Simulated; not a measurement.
RuSi (CsCl type)

```
CELL_PARAMETERS angstrom
      2.89344     0.00000     0.00000
      0.00000     2.89344     0.00000
      0.00000     0.00000     2.89344
ATOMIC_POSITIONS crystal
  Si 0.50000 0.50000 0.50000
  Ru 0.00000 0.00000 0.00000
```

The slice is a {100} plane (indices of the conventional cell) through the point (0.500, 0.500, 0.500) (fractional), spanned by u = [100] and v = [010] in vectors of this cell: u (2.89 Å) and v (2.89 Å, at 90° to u). It covers one period; positions are fractions (u, v).

Level of theory: LDA (plane waves to 420 eV, PAW, scalar-relativistic). k mesh 16×16×16. Near the nuclei the fields are pseudised (PAW); where an atom keeps semicore shells as valence, they peak there. RuSi is run without spin polarisation. RuSi was relaxed with its symmetry unable to fall. This structure of RuSi comes from the Materials Project and wasn't matched to a measured cell, so whether it has been observed is unchecked; the measured ambient cells at hand have space group No. 198.

Three fields on this plane, each scaled to ten steps between its own extremes (0 low, 9 high; the total valence density on a logarithmic scale, the potential cut 8 eV below its top; x marks points blanked near nuclei; v = 0 in the bottom row):

Map A
```
|xxxxxxxxx2689862xxxxxxxx|
|xxxxxxxxx3689863xxxxxxxx|
|xxxxxxxx047999740xxxxxxx|
|xxxxxxxx258999852xxxxxxx|
|xxxxxxx04689998640xxxxxx|
|xxxxxx0367999997630xxxxx|
|xxxxx035789999987530xxxx|
|xxx0246789999999876420xx|
|223456789999999998765432|
|666788999998889999988766|
|888999999988888999999988|
|899999999988888999999999|
|888999999988888999999988|
|666788999998889999988766|
|223456789999999998765432|
|xxx0246789999999876420xx|
|xxxxx035789999987530xxxx|
|xxxxxx0367999997630xxxxx|
|xxxxxxx04689998640xxxxxx|
|xxxxxxxx258999852xxxxxxx|
|xxxxxxxx047999740xxxxxxx|
|xxxxxxxxx3689863xxxxxxxx|
|xxxxxxxxx2689862xxxxxxxx|
|xxxxxxxxx2688862xxxxxxxx|
```

Map B
```
|xxxxxxxxx4200024xxxxxxxx|
|xxxxxxxxx4200024xxxxxxxx|
|xxxxxxxx752000257xxxxxxx|
|xxxxxxxx752101257xxxxxxx|
|xxxxxxx97421012479xxxxxx|
|xxxxxx9864210124689xxxxx|
|xxxxx986532101235689xxxx|
|xxx7776532110112356777xx|
|444554432110001123445544|
|222222221110001112222222|
|000011111000000011111000|
|000000000000000000000000|
|000011111000000011111000|
|222222221110001112222222|
|444554432110001123445544|
|xxx7776532110112356777xx|
|xxxxx986532101235689xxxx|
|xxxxxx9864210124689xxxxx|
|xxxxxxx97421012479xxxxxx|
|xxxxxxxx752101257xxxxxxx|
|xxxxxxxx752000257xxxxxxx|
|xxxxxxxxx4200024xxxxxxxx|
|xxxxxxxxx4200024xxxxxxxx|
|xxxxxxxxx4200024xxxxxxxx|
```

Map C
```
|xxxxxxxxx4200024xxxxxxxx|
|xxxxxxxxx4200024xxxxxxxx|
|xxxxxxxx752101257xxxxxxx|
|xxxxxxxx753111357xxxxxxx|
|xxxxxxx97532123579xxxxxx|
|xxxxxx9865322235689xxxxx|
|xxxxx987654333456789xxxx|
|xxx7776654444444566777xx|
|444555554444444445555544|
|222233344455555444333222|
|000112234455555443221100|
|000011234455555443211000|
|000112234455555443221100|
|222233344455555444333222|
|444555554444444445555544|
|xxx7776654444444566777xx|
|xxxxx987654333456789xxxx|
|xxxxxx9865322235689xxxxx|
|xxxxxxx97532123579xxxxxx|
|xxxxxxxx753111357xxxxxxx|
|xxxxxxxx752101257xxxxxxx|
|xxxxxxxxx4200024xxxxxxxx|
|xxxxxxxxx4200024xxxxxxxx|
|xxxxxxxxx4200024xxxxxxxx|
```

Assign the maps to these fields: electron localisation function (ELF); valence electron density; electrostatic potential energy of an electron, from the cell's mean.

A is the electrostatic potential energy of an electron, from the cell's mean; B is the electron localisation function (ELF); C is the valence electron density.
